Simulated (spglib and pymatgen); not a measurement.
```cif
data_Ge4Pt2
_chemical_formula_sum 'Ge4 Pt2'
_space_group_name_H-M_alt 'Pnnm'
_space_group_IT_number 58
_space_group_name_Hall '-P 2 2n'
_cell_length_a 5.74112
_cell_length_b 6.22163
_cell_length_c 2.98876
_cell_angle_alpha 90.000
_cell_angle_beta 90.000
_cell_angle_gamma 90.000
loop_
_space_group_symop_operation_xyz
  'x, y, z'
  '-x, -y, -z'
  '-x, -y, z'
  'x, y, -z'
  'x+1/2, -y+1/2, -z+1/2'
  '-x+1/2, y+1/2, z+1/2'
  '-x+1/2, y+1/2, -z+1/2'
  'x+1/2, -y+1/2, z+1/2'
loop_
_atom_site_label
_atom_site_type_symbol
_atom_site_symmetry_multiplicity
_atom_site_Wyckoff_symbol
_atom_site_fract_x
_atom_site_fract_y
_atom_site_fract_z
_atom_site_occupancy
Ge1 Ge 4 g 0.16961 0.62680 0.00000 1
Pt1 Pt 2 a 0.00000 0.00000 0.00000 1
```

Problem. Compute the powder pattern for neutron radiation (λ = 1.5401 Å).

Solution. Simulated powder pattern, neutron, λ = 1.5401 Å (kinematic, ideal powder, no thermal factors, coherent scattering alone; the 30 strongest lines at most, above 1 %, up to 2θ = 90°):

```
2θ (°)  d (Å)  I/Imax (%)    hkl
------  -----  ----------  -----
21.03   4.219          13  (110)
28.66   3.111          18  (020)
32.70   2.735          69  (120)
33.77   2.651          97  (101)
34.37   2.607          30  (210)
36.81   2.439          57  (111)
42.82   2.110          20  (220)
44.87   2.018          34  (121)
46.16   1.964          89  (211)
46.51   1.951          42  (130)
49.79   1.829          70  (310)
53.08   1.724          55  (221)
53.74   1.704          65  (031)
54.53   1.681          12  (230)
56.25   1.633          25  (131)
62.03   1.494          38  (002)
65.11   1.431          21  (321)
68.54   1.368          33  (240)
71.92   1.311          38  (122)
72.88   1.296          18  (212)
74.88   1.267          37  (411)
78.32   1.219          16  (222)
78.58   1.216          18  (150)
80.27   1.195          35  (421)
80.95   1.186          38  (132)
83.43   1.157          68  (312)
84.19   1.149          32  (051)
86.26   1.126          17  (151)
86.95   1.119         100  (341)
87.18   1.117          13  (232)
```

Coordinates from mp-1543 of the Materials Project (computed, not measured). Worked out with spglib and pymatgen to 0.01 Å.
